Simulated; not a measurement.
Cu Kα1 powder pattern (kinematic, no thermal factors).
| 2θ (°) | relative intensity |
| --- | --- |
| 17.14 | 23 |
| 24.55 | 35 |
| 30.10 | 100 |
| 34.68 | 4 |
| 42.95 | 90 |
| 43.22 | 79 |
| 46.82 | 12 |
| 50.34 | 5 |
| 53.11 | 5 |
| 53.57 | 20 |
| 56.56 | 7 |
| 59.35 | 7 |
| 62.57 | 29 |
| 68.47 | 5 |
| 70.80 | 13 |
| 71.18 | 17 |
| 76.20 | 4 |
| 78.53 | 14 |
| 79.09 | 30 |
| 79.27 | 13 |
| 81.85 | 3 |
| 88.97 | 3 |
| 89.52 | 2 |

The pattern is computed from a structure relaxed with DFT PBE, scalar-relativistic, plane waves, PAW. No spin polarisation. Its elements are Al, Ni, Pt.

Task: Give the structure.

Result: Al3Ni2Pt.
Space group P-3m1 (No. 164). a = 4.183 Å, b = 4.183 Å, c = 5.169 Å, α = 90.00°, β = 90.00°, γ = 120.00°
```json
{"atom": "Al", "site": "2d", "symmetry": "3m.", "x": "0.3333", "y": "0.6667", "z": "0.1851"}
{"atom": "Al", "site": "1b", "symmetry": "-3m.", "x": "0.0000", "y": "0.0000", "z": "0.5000"}
{"atom": "Ni", "site": "2d", "symmetry": "3m.", "x": "0.3333", "y": "0.6667", "z": "0.6662"}
{"atom": "Pt", "site": "1a", "symmetry": "-3m.", "x": "0.0000", "y": "0.0000", "z": "0.0000"}
```

A pattern alone doesn't exclude other cells with like lines; this is the one computed.

The cell was found from a structure generator's guess, not taken from experiment.

Wall time of the runs with 6 atoms in the input, where recorded: PBE cell relaxation, 81 s; PBE single point, 2.4 min. They ran on one thread of Intel Xeon at 2.7 GHz. The times give a sense of scale, and aren't a controlled comparison. The hosts were shared, and the program was a development build.
